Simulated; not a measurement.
Fields on a plane of Na2Se (anti-fluorite)

```xyz
3
Lattice="0.0000 3.3860 3.3860 3.3860 0.0000 3.3860 3.3860 3.3860 0.0000" Properties=species:S:1:pos:R:3 pbc="T T T"
Na     1.6930     1.6930     1.6930
Na     5.0791     5.0791     5.0791
Se     0.0000     0.0000     0.0000
```

The slice is a {111} plane (indices of the conventional cell) through the point (0.250, 0.250, 0.250) (fractional), spanned by u = [100] and v = [-1 2 0] in vectors of this cell: u (4.79 Å) and v (8.29 Å, at 90° to u). It covers one period; positions are fractions (u, v).

Atoms on it: Na at (0.00, 0.00); Na at (0.50, 0.50). Other atoms lie within 1 Å of the plane.

Computed with PBEsol (plane waves to 420 eV, PAW, scalar-relativistic). k mesh 9×9×9. Near the nuclei the fields are pseudised (PAW); where an atom keeps semicore shells as valence, they peak there. Na2Se was relaxed with its symmetry unable to fall.

```
|xx= :%@@@%: =x|
|*+  *@@@@@*  +|
|   =%@@@@@%=  |
|  :#@@@@@@@#: |
|  -#@@@@@@@#- |
|  -*%@@@@@%*- |
|  .=*%%@%%*=. |
|   .-------.  |
|              |
|..    +*+    .|
|==:  +xxx+  :=|
|##+  *xxx*  +#|
|@@%: =xxx= :%@|
|@@@*  +*+  *@@|
|@@@%=     =%@@|
|@@@@#:   :#@@@|
|@@@@#-   -#@@@|
|@@@%*-   -*%@@|
|@%%*=.   .=*%%|
|----.     .---|
|              |
|*+    ...    +|
|xx+  :===:  +x|
|xx*  +###+  *x|
```
Scale: ten equal steps from 0.01 (start of ' ') to 0.80 (end of '@'), in the order ' .:-=+*#%@'. Values: electron localisation function (ELF). The map has 14 points along u (one character each, u = 0 at the left) and 24 along v (v = 0 in the bottom row). Points within 0.5 Å of a nucleus are blanked (x), as the pseudised field means little there.

```
|xxxxxx==##@@@@%%@@@@##==xxxx|
|xxxxxx**%%%%**++**%%%%**xxxx|
|--==**%%%%**::  ::**%%%%**==|
|####%%@@%%++  xx  ++%%@@%%##|
|%%%%@@@@@@**::  ::**@@@@@@%%|
|@@@@@@@@@@%%**++**%%@@@@@@@@|
|@@@@@@@@@@@@%%%%%%@@@@@@@@@@|
|@@@@@@@@@@%%######%%@@@@@@@@|
|@@@@@@%%##**======**##%%@@@@|
|@@@@@@%%**xxxxxxxxxx**%%@@@@|
|@@@@@@##==xxxxxxxxxx==##@@@@|
|@@@@@@##--xxxxxxxxxx--##@@@@|
|%%@@@@##==xxxxxxxxxx==##@@@@|
|++**%%%%**xxxxxxxxxx**%%%%**|
|  ::**%%%%**==--==**%%%%**::|
|xx  ++%%@@%%######%%@@%%++  |
|  ::**@@@@@@%%%%%%@@@@@@**::|
|++**%%@@@@@@@@@@@@@@@@@@%%**|
|%%%%@@@@@@@@@@@@@@@@@@@@@@%%|
|####%%@@@@@@@@@@@@@@@@@@%%##|
|====**##%%@@@@@@@@@@%%##**==|
|xxxxxx**%%@@@@@@@@@@%%**xxxx|
|xxxxxx==##@@@@@@@@@@##==xxxx|
|xxxxxx--##@@@@@@@@@@##--xxxx|
```
Scale: ten equal steps from -4.00 (start of ' ') to 4.84 (end of '@'), in the order ' .:-=+*#%@'. Values: electrostatic potential energy of an electron, from the cell's mean, in eV. The map has 14 points along u (two characters each, u = 0 at the left) and 24 along v (v = 0 in the bottom row). Points within 1 Å of a nucleus are blanked (x), as the pseudised field means little there. Values under -4 eV are set to -4. The zero, the cell's mean, hangs on the PAW cores.
